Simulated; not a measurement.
# Vacancy hop by nudged elastic band: ZrNbP

The input file (plane waves):

```yaml
crystal:
  lattice:
    - [6.95333782, 0.0, 0.0]
    - [0.0, 7.2109287, 0.0]
    - [0.0, 0.0, 8.41840482]
  atoms:
    - { symbol: P, position: [0.25716196, 0.12695685, 0.64057986] }
    - { symbol: P, position: [0.23126509, 0.37753619, 0.144576] }
    - { symbol: P, position: [0.76146151, 0.12663013, 0.85705498] }
    - { symbol: Nb, position: [0.14278118, 0.12551488, 0.93878049] }
    - { symbol: Nb, position: [0.35810533, 0.37882315, 0.43857398] }
    - { symbol: Nb, position: [0.63922285, 0.12333453, 0.56259743] }
    - { symbol: Nb, position: [0.86057115, 0.37597421, 0.05841515] }
    - { symbol: Zr, position: [0.03198587, 0.12077891, 0.33244456] }
    - { symbol: Zr, position: [0.47050927, 0.37391116, 0.83034832] }
    - { symbol: Zr, position: [0.53744937, 0.12199106, 0.1707104] }
    - { symbol: Zr, position: [0.96561324, 0.37713525, 0.67212928] }
    - { symbol: P, position: [0.26733127, 0.62430396, 0.64032909] }
    - { symbol: P, position: [0.23813112, 0.87480273, 0.14189704] }
    - { symbol: P, position: [0.75788007, 0.62626999, 0.85479662] }
    - { symbol: P, position: [0.73918492, 0.87625407, 0.35861801] }
    - { symbol: Nb, position: [0.13469239, 0.62260398, 0.93745572] }
    - { symbol: Nb, position: [0.35950813, 0.87391784, 0.43915738] }
    - { symbol: Nb, position: [0.64280677, 0.620097, 0.56694894] }
    - { symbol: Nb, position: [0.86140198, 0.87171607, 0.05923472] }
    - { symbol: Zr, position: [0.03390885, 0.626083, 0.33080876] }
    - { symbol: Zr, position: [0.4663478, 0.87771271, 0.82827311] }
    - { symbol: Zr, position: [0.53435097, 0.6268154, 0.16660533] }
    - { symbol: Zr, position: [0.97056293, 0.87489499, 0.66805943] }
kpoints:
  mp_grid: { grid: [2, 2, 2] }
magnetization:
  spin_polarized: false
scf:
  occupations: { method: gaussian, width: 0.1 }
hamiltonian:
  pseudopotentials: { kind: paw }
  xc: pbesol
basis:
  ecutwfc: 420
neb:
  images: 3
  relax_end_points: true
  climbing: true
  f_tol: 0.1
  max_iterations: 40
  order_check: false
  final_atoms:
    - { symbol: P, position: [0.25716196, 0.12695685, 0.64057986] }
    - { symbol: P, position: [-0.26227597, 0.37586279, 0.35949896] }
    - { symbol: P, position: [0.76146151, 0.12663013, 0.85705498] }
    - { symbol: Nb, position: [0.14278118, 0.12551488, 0.93878049] }
    - { symbol: Nb, position: [0.35810533, 0.37882315, 0.43857398] }
    - { symbol: Nb, position: [0.63922285, 0.12333453, 0.56259743] }
    - { symbol: Nb, position: [0.86057115, 0.37597421, 0.05841515] }
    - { symbol: Zr, position: [0.03198587, 0.12077891, 0.33244456] }
    - { symbol: Zr, position: [0.47050927, 0.37391116, 0.83034832] }
    - { symbol: Zr, position: [0.53744937, 0.12199106, 0.1707104] }
    - { symbol: Zr, position: [0.96561324, 0.37713525, 0.67212928] }
    - { symbol: P, position: [0.26733127, 0.62430396, 0.64032909] }
    - { symbol: P, position: [0.23813112, 0.87480273, 0.14189704] }
    - { symbol: P, position: [0.75788007, 0.62626999, 0.85479662] }
    - { symbol: P, position: [0.73918492, 0.87625407, 0.35861801] }
    - { symbol: Nb, position: [0.13469239, 0.62260398, 0.93745572] }
    - { symbol: Nb, position: [0.35950813, 0.87391784, 0.43915738] }
    - { symbol: Nb, position: [0.64280677, 0.620097, 0.56694894] }
    - { symbol: Nb, position: [0.86140198, 0.87171607, 0.05923472] }
    - { symbol: Zr, position: [0.03390885, 0.626083, 0.33080876] }
    - { symbol: Zr, position: [0.4663478, 0.87771271, 0.82827311] }
    - { symbol: Zr, position: [0.53435097, 0.6268154, 0.16660533] }
    - { symbol: Zr, position: [0.97056293, 0.87489499, 0.66805943] }
```

Launch command:

```bash
dft run input.yaml --threads 4 --pin off --max-ram 8192MiB --backend cpu --events-out ev --progress --plain --runs-dir out
```

Origin of the cell: a database entry, scaled a little.

The cell is 1×2×1 cells of ZrNbP with one P taken out; atom 2 (P) hops into the empty site, 3.88 Å away before the end points are relaxed. All atoms were shaken by about 0.02 Å first.

Output (shortened):

```
SCF iter   1: F=—  HF=-74195.513248 eV  Δρ=5.12e-3  dr2=1.49e-1
SCF iter   2: F=—  HF=-74195.490065 eV  Δρ=2.92e-3  dr2=4.77e-2
SCF iter   3: F=—  HF=-74195.481259 eV  Δρ=4.32e-4  dr2=1.30e-3
SCF iter   4: F=—  HF=-74195.481012 eV  Δρ=1.28e-4  dr2=1.32e-4
SCF iter   5: F=—  HF=-74195.480986 eV  Δρ=3.99e-5  dr2=1.29e-5
SCF iter   6: F=—  HF=-74195.480634 eV  Δρ=9.79e-6  dr2=1.01e-6
SCF iter   7: F=-74195.480634 eV  HF=-74195.480634 eV  Δρ=2.92e-6  dr2=7.47e-8
NEB iter   1: max|band force component| = 1.805e1 eV/Å  barrier→ = 13.1376 eV  barrier← = 13.1375 eV  Δτ_max = 0.2000 Å  (50 SCF iters)
NEB iter   2: max|band force component| = 6.595e0 eV/Å  barrier→ = 7.7839 eV  barrier← = 7.7838 eV  Δτ_max = 0.1934 Å  (23 SCF iters)
NEB iter   3: max|band force component| = 2.556e0 eV/Å  barrier→ = 5.4551 eV  barrier← = 5.4551 eV  Δτ_max = 0.2000 Å  (22 SCF iters)
NEB iter   4: max|band force component| = 1.679e0 eV/Å  barrier→ = 5.0710 eV  barrier← = 5.0710 eV  Δτ_max = 0.0562 Å  (22 SCF iters)
NEB iter   5: max|band force component| = 7.645e-1 eV/Å  barrier→ = 4.8638 eV  barrier← = 4.8638 eV  Δτ_max = 0.0520 Å  (19 SCF iters)
NEB iter   6: max|band force component| = 5.945e-1 eV/Å  barrier→ = 4.8083 eV  barrier← = 4.8083 eV  CI = image 2  Δτ_max = 0.0866 Å  (18 SCF iters)
NEB iter   7: max|band force component| = 3.538e-1 eV/Å  barrier→ = 4.8110 eV  barrier← = 4.8110 eV  CI = image 2  Δτ_max = 0.0287 Å  (19 SCF iters)
NEB iter   8: max|band force component| = 5.747e-2 eV/Å  barrier→ = 4.7938 eV  barrier← = 4.7938 eV  CI = image 2  Δτ_max = 0.0000 Å  (18 SCF iters)
--- NEB band (5 images, 8 band iterations, 191 SCF iterations, 65 more in tests of the images' electronic states and relaxations of end points) ---
  forward barrier  = 4.793817 eV
  backward barrier = 4.793809 eV
  lagrangian_above_aufbau_ev (what the smearing adds, to first order; not taken off the barriers): saddle image -0.047919 eV, end points -0.043650 and -0.043367 eV
  climbing image's point = of an order that was not read
  energies are F+E_penalty+E_count in eV, relative to image 0
  image     s (Å)  Δ vs image 0  max|band force component| (eV/Å)
      0    0.0000      0.000000                                 —
      1    1.0595      2.238845                          4.238e-2
  *   2    2.1188      4.793817                          5.747e-2
      3    3.2415      2.574838                          3.402e-2
      4    4.3641      0.000008                                 —
```

The converged band:

| image | path over all atoms (Å) | ΔF (eV) | P x | y | z (Å) |
| --- | --- | --- | --- | --- | --- |
| 0 | 0.00 | 0.000 | 1.63 | 2.70 | 1.24 |
| 1 | 1.06 | 2.239 | 0.93 | 2.70 | 1.88 |
| 2 | 2.12 | 4.794 | 0.20 | 2.70 | 2.61 |
| 3 | 3.24 | 2.575 | -0.83 | 2.70 | 2.98 |
| 4 | 4.36 | 0.000 | -1.84 | 2.70 | 2.97 |

Highest image (2), forces in eV/Å:

```xyz
23
Lattice="6.953 0.000 0.000 0.000 7.211 0.000 0.000 0.000 8.418" Properties=species:S:1:pos:R:3:forces:R:3 pbc="T T T" image=2
P     1.819    0.899    5.415   -0.008    0.008    0.007
P     0.199    2.704    2.605   -0.031    0.000   -0.008
P     5.268    0.915    7.191   -0.005   -0.007   -0.020
Nb    0.943    0.962    7.911    0.007    0.007   -0.018
Nb    2.525    2.704    3.704    0.043    0.000    0.026
Nb    4.443    0.904    4.638   -0.004   -0.002    0.012
Nb    5.934    2.704    0.469    0.004    0.000    0.057
Zr    0.277    0.451    2.925   -0.028   -0.013    0.009
Zr    3.232    2.704    6.869   -0.020    0.000   -0.004
Zr    3.677    0.908    1.306    0.032   -0.001    0.008
Zr    6.702    2.704    5.648    0.009    0.000   -0.029
P     1.819    4.508    5.415   -0.007   -0.008    0.007
P     1.694    6.309    1.071   -0.023    0.000    0.004
P     5.268    4.492    7.191   -0.005    0.007   -0.020
P     4.971    6.309    2.840   -0.027    0.000   -0.028
Nb    0.943    4.445    7.911    0.007   -0.007   -0.018
Nb    2.601    6.309    3.758    0.038    0.000    0.018
Nb    4.443    4.503    4.638   -0.004    0.002    0.012
Nb    5.978    6.309    0.446    0.016    0.000    0.012
Zr    0.277    4.956    2.925   -0.028    0.013    0.010
Zr    3.206    6.309    6.941   -0.002    0.000   -0.006
Zr    3.677    4.499    1.306    0.032    0.001    0.008
Zr    6.701    6.309    5.759    0.004    0.000   -0.039
```

Barrier of this path: 4.79 eV forwards, 4.79 eV backwards, after 8 band iterations.

Caveats: no moments, though an odd count or open d shells may carry them; the k mesh is coarse if the cell is a metal; a small cell with a neutral vacancy and no spin, whose shape can make like sites unlike; the cell is held at a rescaled volume, and strain moves barriers; the hop was drawn among near neighbours and need not be the easiest path; few images and a loose tolerance, and neither the top nor the ends were tested for their order.

The run took 4.6 min on 4 threads of Arm Neoverse V2 (shared host), peak memory 2.6 GiB, from the program's own first density.
